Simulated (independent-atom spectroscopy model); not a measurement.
Line intensities are computed for a thin foil, without absorption or detector efficiency. Only a fixed set of main lines is modelled (Kα, Kβ; from Sc Lℓ, Lη, Lα, Lβ1-4,6,15, Lγ1-3; from Gd Mα and Mβ, which are rough), and Siegbahn partners within 80 eV are merged at their weighted mean. Lines under 0.5 % are left out. Conditions: 120 keV beam, spectrum up to 20 keV.

**Question.** Which composition gives this spectrum?

```csv
energy (keV),relative intensity
0.811,1.5
0.930,24.8
0.949,6.4
1.023,1.3
1.204,4.5
1.245,1.7
1.379,100.0
1.419,42.7
1.490,5.9
1.709,42.8
1.766,13.4
3.313,47.6
3.590,5.5
7.173,0.99
8.041,21.5
8.140,21.5
8.905,2.9
9.213,1.7
9.343,8.9
9.488,2.1
9.651,3.8
10.895,1.6
11.208,66.9
11.251,0.96
12.494,10.0
12.652,0.55
```

In this model the signal per atom, relative to the largest, is 0.580 for the peak at 0.930, 0.584 for the peak at 1.379, 1.00 for the peak at 1.709, 0.557 for the peak at 3.313.

A. K₂TaCuSe₄
B. K₂Ta₃CuSe₄
C. K₂Ta₃Cu₃Se₈
D. KTaCu₂Se₄

**Answer.** A. Assignments: 0.811 Cu Lℓ, 0.930 Cu Lα1,2, 0.949 Cu Lβ1, 1.023 Cu Lβ3,4, 1.204 Se Lℓ, 1.245 Se Lη, 1.379 Se Lα1,2, 1.419 Se Lβ1, 1.490 Se Lβ3,4, 1.709 Ta Mα1,2, 1.766 Ta Mβ, 3.313 K Kα1,2, 3.590 K Kβ1,3, 7.173 Ta Lℓ, 8.041 Cu Kα1,2, 8.140 Ta Lα1,2, 8.905 Cu Kβ1,3, 9.213 Ta Lβ4, 9.343 Ta Lβ1, 9.488 Ta Lβ3, 9.651 Ta Lβ2,15, 10.895 Ta Lγ1, 11.208 Se Kα1,2, 11.251 Ta Lγ2,3, 12.494 Se Kβ1,3, 12.652 Se Kβ2. Intensity over signal per atom gives Cu 24.8/0.580 ≈ 43, Se 100.0/0.584 ≈ 170, Ta 42.8/1.00 ≈ 43, K 47.6/0.557 ≈ 86, in the ratio 1 : 4 : 1 : 2.
